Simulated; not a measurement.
BaF$_{2}$ (fluorite), relaxed and computed with several functionals (plane waves, PAW). Much of their spread follows the volume that each gives.

```tsv
functional	V (Å³/atom)	B₀ by P(V) fit (GPa)
PBEsol	19.27	61.7
PBE	20.31	?
LDA	18.41	71.9
r²SCAN	19.81	61.0
```

Problem. Fit a straight line to ln B₀ against ln V and predict the withheld value.

Solution. Least squares on the 3 shown rows: ln B₀ = -2.35 × ln V + (11.108), with a scatter of 2 %. For PBE this gives 56.4. The run itself gave 53.9, outside the scatter. That is no sign of anything special about PBE: its volume lies beyond the fitted range, and the scatter of 3 rows about a line with two free parameters understates the uncertainty of such an extrapolation.

All cells were relaxed under the symmetry of their starts (and spin orders); stability against distortions was not tested throughout. Spin–orbit coupling is left out wherever it is not named.

Potentials: the later of the program's two PAW sets.

The program is a plane-wave DFT code.
